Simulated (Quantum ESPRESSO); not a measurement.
Field gradients of KLaF₄ from a PBE PAW density (pw.x of a modified build of Quantum ESPRESSO, JTH datasets) with the all-electron reconstruction of Petrilli and co-workers, 30 Ha, k-mesh 6×6×4 through Γ:

```yaml
crystal:
  lattice:
    - [4.11419, 0.00000, 0.00000]
    - [0.00000, 4.11419, 0.00000]
    - [0.00000, 0.00000, 6.03048]
  atoms:
    - { symbol: K, position: [0.00000, 0.00000, 0.00000] }
    - { symbol: La, position: [0.50000, 0.50000, 0.50000] }
    - { symbol: F, position: [0.50000, 0.00000, 0.71969] }
    - { symbol: F, position: [0.50000, 0.00000, 0.28031] }
    - { symbol: F, position: [0.00000, 0.50000, 0.71969] }
    - { symbol: F, position: [0.00000, 0.50000, 0.28031] }
```
The cell was made here from a computed Materials Project entry: strained by -2 % along the unique axis and by +1 % across it, atoms relaxed (PBE without dispersion, pw.x of Quantum ESPRESSO, symmetry kept). The parent is KLaF4 in P4/mmm; whether this form has been observed was not checked. Stability against distortions was not tested. The run has no spin polarisation.

Vzz is the sum of three terms, each taken along its main axis: the smooth valence density, the ions (nucleus and frozen core) with the augmentation charges of all other spheres, and the all-electron minus smooth density in the atom's own sphere. The split hangs on the datasets.  Cores are frozen. Against all-electron runs on small test molecules, this scheme's |Vzz| missed by +10 % on K, −6 to +4 % (−29 % in KF) on F. La had no test against all-electron runs. Spin–orbit coupling is left out, a limit on La.

```csv
site,smooth valence density,ions and other spheres,own sphere,Vzz (a.u.)
K (atom 1),-0.127,0.116,(withheld),(withheld)
La (atom 2),0.110,-0.110,(withheld),(withheld)
"F (atoms 3, 4, 5, 6)",-0.108,0.153,(withheld),(withheld)
```

**Question.** Complete the blanks.

**Answer.** 
- K (atom 1), own sphere: -0.135
- K (atom 1), Vzz (a.u.): -0.146
- La (atom 2), own sphere: 0.820
- La (atom 2), Vzz (a.u.): 0.820
- F (atoms 3, 4, 5, 6), own sphere: 0.203
- F (atoms 3, 4, 5, 6), Vzz (a.u.): 0.248
